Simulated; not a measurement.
An input:

Input:
```yaml
crystal:
  lattice:
    - [0.0, 3.053908757, 3.053908757]
    - [3.053908757, 0.0, 3.053908757]
    - [3.053908757, 3.053908757, 0.0]
  atoms:
    - { symbol: In, position: [0.25, 0.25, 0.25] }
    - { symbol: As, position: [0.0, 0.0, 0.0] }
kpoints:
  mp_grid: { grid: [8, 8, 8] }
  band_path:
    path:
      - [[0.0, 0.0, 0.0], [0.5, 0.0, 0.5], [0.625, 0.25, 0.625]]  # Γ-X-U
      - [[0.375, 0.375, 0.75], [0.0, 0.0, 0.0], [0.5, 0.5, 0.5], [0.5, 0.25, 0.75], [0.5, 0.0, 0.5]]  # K-Γ-L-W-X
      - [VBM, CBM]
    npoints: 18
hamiltonian:
  xc: r2scan
  pseudopotentials: { paw: { folder: ./paw }, kind: paw }
scf:
  n_extra_bands: 8
  convergence: { dr2_threshold: 0.0000000001 }
  occupations: { method: fixed }
checkpoint: { write: static.run }
output:
  forces: true
  stress: true
  eigenvalues: true
  cutoff_correction: 700 eV
  dos:
    e_range: [-15.0, 12.0]
    de: 0.05
    nscf_kmesh: { grid: [12, 12, 12] }
    projected: { site_lists: { cell: [As, In] } }
```

Problem. How many symmetry operations and irreducible k-points will the run report?

Solution. 24 operations, 29 of 512 k-points.

Problem. With a cutoff of 500 eV, how many plane waves at Γ?

Solution. 1459.

It took roughly 50 core-seconds on shared server cores.

Space group F-43m (zinc blende). The r²SCAN relaxation kept the symmetry of its start.

Potentials: the earlier of the program's two PAW sets. The files were generated under PBE; for other functionals the program regenerates the frozen cores, and for LDA and PBEsol the local potential too.

The program is a plane-wave DFT code.
